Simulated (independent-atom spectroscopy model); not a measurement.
X-ray reflectivity of Rh / Al₂O₃

Simulated: specular X-ray reflectivity by Parratt recursion with Névot-Croce roughness and Henke factors; no beam divergence or background; θ is the grazing angle of incidence, not 2θ. Photon energy 10000 eV; layers from the top.

```csv
layer,density (g/cm³),thickness (nm),roughness of its top (nm)
Rh,11.74,2.11,0.7
Al₂O₃,3.95,substrate,0.7
```

| θ (°) | log₁₀ R |
| --- | --- |
| 0.1 | -0.02 |
| 0.15 | -0.03 |
| 0.2 | -0.04 |
| 0.25 | -0.43 |
| 0.3 | -0.76 |
| 0.35 | -0.99 |
| 0.4 | -1.17 |
| 0.45 | -1.34 |
| 0.5 | -1.50 |
| 0.55 | -1.65 |
| 0.6 | -1.80 |
| 0.65 | -1.94 |
| 0.7 | -2.09 |
| 0.75 | -2.24 |
| 0.8 | -2.40 |
| 0.85 | -2.55 |
| 0.9 | -2.71 |
| 0.95 | -2.88 |
| 1 | -3.05 |
| 1.05 | -3.22 |
| 1.1 | -3.41 |
| 1.15 | -3.60 |
| 1.2 | -3.80 |
| 1.25 | -4.01 |
| 1.3 | -4.23 |
| 1.35 | -4.46 |
| 1.4 | -4.71 |
| 1.45 | -4.97 |
| 1.5 | -5.26 |
| 1.55 | -5.57 |
| 1.6 | -5.89 |
| 1.65 | -6.23 |
| 1.7 | -6.53 |
| 1.75 | -6.72 |
| 1.8 | -6.78 |
| 1.85 | -6.78 |
| 1.9 | -6.78 |
| 1.95 | -6.80 |
| 2 | -6.85 |
| 2.05 | -6.92 |

The reflectivity stays below one half from 0.25° on. Away from its ends the grid shows no minima deeper than 0.02 in log₁₀ R, and log₁₀ R is -6.9 at 2.05°.
